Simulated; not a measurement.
**Calculated with an electronic-structure code: Cr3SbO, settings compared**

Input:

```yaml
crystal:
  lattice:
    - [4.426038, -0.008517, 0.016784]
    - [-0.008517, 4.419665, 0.035356]
    - [0.016784, 0.035356, 4.346342]
  atoms:
    - { symbol: Sb, position: [0.502022, 0.503106, 0.491457] }
    - { symbol: Cr, position: [0.508421, 0.018225, 0.966131], spin: 3.4 }
    - { symbol: Cr, position: [0.0141, 0.506401, 0.039048], spin: -3.3 }
    - { symbol: Cr, position: [0.003499, 0.97776, 0.467675], spin: 3.0 }
    - { symbol: O, position: [0.981431, 0.96603, 0.028893] }
kpoints:
  mp_grid: { grid: [4, 4, 4], shift: [0.0, 0.5, 0.5] }
magnetization:
  spin_polarized: true
scf:
  occupations: { method: fermi_dirac }
hamiltonian:
  pseudopotentials: { kind: paw }
  xc: pbe
  hubbard:
    projectors: all-electron-ortho-atomic
    sites: [{ species: Cr, l: d, u: 3.85, j: 0.52 }]
basis:
  ecutwfc: 420
output:
  forces: true
  stress: true
  eigenvalues: true
```

The command:

```bash
dft run input.yaml --threads 1 --pin off --max-ram 2560MiB --backend cpu --events-out ev --progress --plain --runs-dir out
```

Origin of the cell: a cell with some sites substituted, so it need not be a known compound.

The smearing width isn't typed, so it takes its default of 0.1 eV.

Output of this run (shortened):

```
SCF iter   1: F=—  HF=-17177.961975 eV  Δρ=5.08e-2  dr2=5.75e0  dr2_m=8.36e-1  M=3.838 μB ∫|m|=12.152 μB
SCF iter   2: F=—  HF=-17178.606899 eV  Δρ=1.73e-2  dr2=1.11e0  dr2_m=6.25e-2  M=4.112 μB ∫|m|=12.675 μB  defer=123
SCF iter   3: F=—  HF=-17178.995891 eV  Δρ=8.44e-3  dr2=4.20e-1  dr2_m=5.64e-3  M=4.116 μB ∫|m|=12.825 μB  defer=129
SCF iter   4: F=—  HF=-17179.208042 eV  Δρ=5.59e-3  dr2=1.18e-1  dr2_m=5.03e-3  M=4.158 μB ∫|m|=12.927 μB  defer=168
SCF iter   5: F=—  HF=-17179.312988 eV  Δρ=3.75e-3  dr2=2.01e-2  dr2_m=2.28e-3  M=4.178 μB ∫|m|=12.997 μB  defer=168
[… 8 lines left out …]
SCF iter  14: F=—  HF=-17179.495999 eV  Δρ=1.61e-4  dr2=3.31e-5  dr2_m=3.76e-6  M=4.152 μB ∫|m|=13.014 μB  defer=159
SCF iter  15: F=—  HF=-17179.495996 eV  Δρ=2.97e-5  dr2=3.05e-6  dr2_m=2.36e-7  M=4.151 μB ∫|m|=13.014 μB  defer=159
SCF iter  16: F=—  HF=-17179.495997 eV  Δρ=3.60e-5  dr2=1.46e-6  dr2_m=2.87e-7  M=4.151 μB ∫|m|=13.014 μB  defer=159
SCF iter  17: F=—  HF=-17179.495997 eV  Δρ=9.95e-6  dr2=2.45e-7  dr2_m=1.90e-8  M=4.152 μB ∫|m|=13.014 μB  defer=159
SCF iter  18: F=-17179.495997 eV  HF=-17179.495997 eV  Δρ=2.26e-6  dr2=1.26e-8  dr2_m=1.68e-9  M=4.152 μB ∫|m|=13.014 μB
SCF 1 converged in 18 iterations: F = -17179.495997 eV  dr2 = 1.26e-8
SCF converged after 18 iterations
Magnetization: 4.1516 μB (33.5758 up, 29.4242 down)
Absolute magnetization: 13.0270 μB (∫|ρ↑−ρ↓|, with the PAW one-centre terms)
Spin contamination: 4.4843 ħ² per cell (⟨S²⟩ above its minimum at these occupations)
Per-site moments (μB) at R_I (Å): [(-0.079888, 1.209331), (3.408044, 0.877093), (-3.261896, 0.840245), (3.035155, 0.788678), (-0.037977, 0.788678)]
Free energy (F): -17179.495997 eV
Harris-Foulkes:  -17179.495997 eV  (|F-HF|=1.16e-10)
Internal energy: -17179.419004 eV  (E = F + TS)
E sigma→0 (E₀):  -17179.457501 eV
Entropy (-TS):   -0.076993 eV (-15.399 meV/atom)
Fermi energy:    12.325638 eV
--- Per-component energies (eV) ---
  E_band       = -835.429054
  E_kinetic    = 1411.214945
  E_local      = -6602.699652  (includes V_loc(G=0)·N_el)
  E_nonlocal   = 672.968820
  E_hartree    = 2848.296624
  E_xc         = -624.909512
  E_vxc        = -716.170995  (∫ρ·V_xc dr)
  E_hubbard    = 3.116588  (on-site DFT+U / exact-exchange correction)
  E_vhub       = -18.047026  (the Hubbard potential's part of the band-sum identity)
  E_paw        = -8339.506148  (= ΣΔE_a)
  E_vpaw       = -1279.294885  (= ΣTr[D̂ρ^β])
  E_aug_tail   = 0.003481  (compensation charges beyond the density's cutoff)
  E_ewald      = -6547.904150
  E_smearing   = -0.076993  (= −TS)
[… 8 lines left out …]
  atom   2  Cr    -0.302536    -0.219907     0.258128
  atom   3  Cr    -0.183534    -0.887110    -0.604879
  atom   4  Cr     0.036268     0.233804     1.728825
  atom   5  O      0.415577     1.020010    -1.670796
  max |Σ_I F_I| component: 8.11e-5 eV/Å
--- Stress (GPa, compression-positive) ---
       -0.041079      -0.249540       0.375067
       -0.249540       1.964851      -0.032081
        0.375066      -0.032082       4.878708
  P = ⅓ Tr σ = 2.2675 GPa (22.675 kbar)
Occupation matrices written to <dir>
```

The same input was run again with these changes:

1. `scf.occupations.method` fermi_dirac → methfessel_paxton; `scf.occupations.width` default → 0.005; `scf.mixing.preconditioner` default → local_kerker
2. `basis.ecutrho_ratio` default → 8
3. `scf.initial_density.chi_scale` default → 0.0
4. `scf.mixing` default → { algorithm: broyden, beta: 0.95, ndim: 1, preconditioner: none }; `scf.max_iter` default → 60

```json
{"run": "base", "end": "converged", "SCF iterations": "18", "P (GPa)": "2.27", "max force component (eV/Å)": "1.729", "moment (μB)": "4.15", "ΔE(σ→0) (meV/atom)": "0"}
{"run": "1", "end": "converged", "SCF iterations": "16", "P (GPa)": "2.14", "max force component (eV/Å)": "1.700", "moment (μB)": "4.13", "ΔE(σ→0) (meV/atom)": "0.25"}
{"run": "2", "end": "converged", "SCF iterations": "18", "P (GPa)": "2.27", "max force component (eV/Å)": "1.729", "moment (μB)": "4.15", "ΔE(σ→0) (meV/atom)": "0.00"}
{"run": "3", "end": "converged", "SCF iterations": "17", "P (GPa)": "2.27", "max force component (eV/Å)": "1.729", "moment (μB)": "4.15", "ΔE(σ→0) (meV/atom)": "0.00"}
{"run": "4", "end": "cut by time", "SCF iterations": "41", "P (GPa)": "–", "max force component (eV/Å)": "–", "moment (μB)": "–", "ΔE(σ→0) (meV/atom)": "–"}
```

Energies are compared only where functional, datasets, charge and starting cell are the same.

Caveats of the base run: no spin-orbit coupling, though heavy elements are present; one start, so the magnetic state may not be the lowest; the k mesh is coarse if the cell is a metal.

Time of the base run: 49 s on 1 thread of Arm Neoverse V2, with other jobs on the host, peak memory 0.58 GiB, from the program's own first density.
